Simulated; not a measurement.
**How far is this TePb4Se3 from the hull?**

The calculation used an electronic-structure code, DFT PBE, scalar-relativistic, plane waves, PAW. Settings: cutoff 420 eV, Γ-centred meshes spaced at most about 0.3 Å⁻¹ (2π included), Gaussian smearing. No spin polarisation.

Energies over the elements count from the elements' standard structures at the same level, with no fitted energy shifts.

Temperature and zero-point effects are left out. Spin–orbit coupling, which can matter for Pb and Te, is left out. The reference forms of Se and Te are held partly by dispersion forces, which this level lacks.

The competitors are the elements and 6 reference phases of this chemical system (from databases or known types: PbSe, Te3Se, TePb, TePb2Se, TeSe, TeSe2), relaxed at the same level; other known phases may be missing.

The candidate was reached from: Te and Se ordered on rock salt sites.

```cif
data_structure
_symmetry_space_group_name_H-M 'P 1'
_symmetry_Int_Tables_number 1
_cell_length_a 6.3177
_cell_length_b 6.3177
_cell_length_c 6.3177
_cell_angle_alpha 90.000
_cell_angle_beta 90.000
_cell_angle_gamma 90.000
_cell_volume 252.16
loop_
_atom_site_label
_atom_site_type_symbol
_atom_site_fract_x
_atom_site_fract_y
_atom_site_fract_z
_atom_site_occupancy
Te1 Te 0.50000 0.50000 0.50000 1
Pb1 Pb 0.00000 0.00000 0.00000 1
Pb2 Pb 0.50000 0.00000 0.50000 1
Pb3 Pb 0.00000 0.50000 0.50000 1
Pb4 Pb 0.50000 0.50000 0.00000 1
Se1 Se 0.00000 0.50000 0.00000 1
Se2 Se 0.50000 0.00000 0.00000 1
Se3 Se 0.00000 0.00000 0.50000 1
```

The lowest competing mixture at this composition:

| phase | space group | source | share of atoms | ΔE_f (eV/atom) |
| --- | --- | --- | --- | --- |
| PbSe | Fm-3m (No. 225) | Materials Project | 0.7500 | -0.565 |
| TePb | Fm-3m (No. 225) | textbook type | 0.2500 | -0.408 |

Question: What are the hull's energy here, the candidate's formation energy and its margin?

Answer: The hull lies at -0.526 eV/atom, the weighted sum of the last column. The candidate has -0.500 eV/atom, which is 26 meV/atom above it. The candidate matches no cell in the subsets of the Crystallography Open Database and the Materials Project at hand. Checks: imaginary modes at Γ (to 32i cm⁻¹). So it is a saddle point, neither stable nor metastable.
